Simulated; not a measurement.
Starting cell, TiPbO3 (cubic perovskite):

```
CELL_PARAMETERS angstrom
      3.91951     0.00000     0.00000
      0.00000     3.91951     0.00000
      0.00000     0.00000     3.91951
ATOMIC_POSITIONS crystal
  Pb 0.00000 0.00000 0.00000
  Ti 0.50000 0.50000 0.50000
  O  0.00000 0.50000 0.50000
  O  0.50000 0.50000 0.00000
  O  0.50000 0.00000 0.50000
```

In this cell atom 5 (O, nearest neighbour Ti at 1.960 Å; its periodic images, 3.9 Å or more away, move with it) is moved by s along Cartesian x, unit vector (1.000, 0.000, 0.000); all other atoms and the cell stay fixed.

The numbers are results of PBEsol (plane waves to 420 eV, PAW, scalar-relativistic), not measurements. k mesh 7×7×7 (Γ-centred), Fermi-Dirac smearing 0.05 eV. The energy includes the smearing's −TS. Stress and pressure are positive under compression. Spin-orbit coupling is left out, though Pb is heavy. The PAW data are the program's earlier set. This is a high-temperature form of TiPbO3. TiPbO3 is run without spin polarisation. TiPbO3 was relaxed with its symmetry unable to fall. ΔE is measured from the undisplaced structure.

Problem. Estimate the ΔE (eV/cell) and P (GPa) for s (Å) = -0.472, -0.354, -0.236, -0.118, 0.118, 0.354, 0.472, 0.590.

Solution. 
```tsv
s (Å)	ΔE (eV/cell)	P (GPa)
-0.472	0.418	0.55
-0.354	0.222	0.14
-0.236	0.094	-0.01
-0.118	0.022	-0.01
0.118	0.022	-0.01
0.354	0.222	0.14
0.472	0.418	0.55
0.590	0.695	1.34
```

(For displaced atoms, the force is minus the slope of the energy, and its curvature is a force constant, which sets phonon frequencies.)
